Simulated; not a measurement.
A hypothetical Si crystal, not the diamond phase, in space group Fd-3m (No. 227; Si on 32e) at seven volumes, r²SCAN (plane waves, PAW), atoms relaxed at each in a fixed cubic cell. One row is withheld.

```
V (Å³/atom)  P (GPa)
-----------  -------
46.374          3.54
47.903             ?
49.431          0.99
50.960          0.00
52.489         -0.83
54.018         -1.49
55.547         -2.08
```

Question: Fit the shown pressures and predict the withheld one.

Answer: P = (3/2)B₀(x^(7/2) − x^(5/2))[1 + (3/4)(B′ − 4)(x − 1)] with x = (V₀/V)^(2/3). Least squares on the six rows gives V₀ = 50.966 Å³/atom, B₀ = 29.8 GPa, B′ = 4.89. At V = 47.903, x = 1.0422 and P = 2.15 GPa. The run itself gave 2.16 GPa.

The start of the workflow was typed in or built on a structure type. Its sites differ from those of the usual phase in this space group: another stacking or structure type. Symmetry was held in the r²SCAN relaxation. At this level the phase is mechanically unstable. The volume moved by 40 % from the start of the relaxation.

Potentials: the later of the program's two PAW sets.
